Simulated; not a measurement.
# How far is this Mn2C from the hull?

Theory: DFT PBE, scalar-relativistic, plane waves, PAW. Settings: cutoff 420 eV, Γ-centred meshes spaced at most about 0.3 Å⁻¹, and about 0.25 Å⁻¹ or finer for metals (2π included), Gaussian smearing. Spin is collinear.

The zero of energy is the elements' standard structures at the same level; no fitted shifts are applied.

Temperature and zero-point effects are left out. The reference form of C is held partly by dispersion forces, which this level lacks. Another magnetic order may lie lower.

The competitors are the elements and 4 reference phases of this chemical system (from databases or known types: Mn23C6, Mn3C, Mn5C2, Mn7C3), relaxed at the same level; other known phases may be missing.

The candidate was reached from: Li2S type (Fm-3m).

```
CELL_PARAMETERS angstrom
0.00000 2.45322 2.45322
2.45322 0.00000 2.45322
2.45322 2.45322 0.00000
ATOMIC_POSITIONS crystal
Mn 0.25000 0.25000 0.25000
Mn 0.75000 0.75000 0.75000
C 0.00000 0.00000 0.00000
```

The lowest competing mixture at this composition:

| phase | space group | source | share of atoms | ΔE_f (eV/atom) |
| --- | --- | --- | --- | --- |
| C | - | element | 0.1594 | -0.0002 |
| Mn23C6 | Fm-3m (No. 225) | Materials Project | 0.8406 | -0.082 |

The lowest database cell of C (-0.0002) lies slightly below the reference, hence the non-zero entry.

Task: What are the hull's energy here, the candidate's formation energy and its margin?

Result: The hull lies at -0.069 eV/atom, the weighted sum of the last column. The candidate has 0.194 eV/atom, which is 0.26 eV/atom above it. The candidate matches no cell in the subsets of the Crystallography Open Database and the Materials Project at hand. The margin is far too high for a likely synthesis. It has the anti-fluorite type. It carries parallel moments up to 2.0 μB, with smaller opposite ones on C.
